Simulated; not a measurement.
The elements of this relaxed trial crystal are hidden behind letters.

```
lattice vectors (Å)
   2.9254    0.0000    0.0000
  -1.4627    2.5335    0.0000
   0.0000    0.0000    9.5622
fractional positions
X 0.0000 0.0000 0.5000
X 0.6667 0.3333 0.2557
X 0.6667 0.3333 0.7443
Z 0.0000 0.0000 0.0000
```

Theory: DFT PBE, scalar-relativistic, plane waves, PAW. Plane waves to 420 eV, an 18×18×6 mesh through Γ for the 4-atom cell and 0.10 eV Gaussian smearing; no spin polarisation.

- Space group: P-6m2 (No. 187)
- Conventional cell: a = 2.925 Å, c = 9.562 Å
- Volume per atom: 17.72 Å³
- Density: 7.60 g/cm³
- Energy over the elements: +0.08 eV/atom
- Gap on the 18×18×6 mesh of the 4-atom cell: 0 eV (a metal)

Energies are uncorrected and count from the elements' standard states at the same level.

Problem. X is a d-block element of period 4 and Z is a d-block element of period 6. Which elements are they?

Solution. X = Ti, Z = Ta, so the formula is TaTi3. Density times volume gives a mean mass of 7.60 × 17.72/1.6605 = 81.1 u per atom, and this set has 81.1 u. Ti on a site of symmetry -6m2 is surrounded by 12 Ti at 2.88–2.93 Å; Ti on a site of symmetry 3m has 9 Ti at 2.88–2.93 Å and 3 Ta at 2.97 Å; Ta is surrounded by 6 Ta at 2.93 Å and 6 Ti at 2.97 Å. 

Spin–orbit coupling, which can matter for Ta, is left out. Symmetry constrained the relaxation, so the result can be a saddle point.

Wall times with 4 atoms in the input, where recorded: PBE single point (2 runs), 2 to 12 s each; PBE cell relaxation, 52 s. They ran on one thread of Arm Neoverse V2. Launch command: `dft run input.yaml --threads 1 --pin off --max-ram 3072MiB --backend cpu --events-out ev --progress --plain --runs-dir out`. This isn't a like-for-like benchmark. The hosts were shared, and the program was a development build.
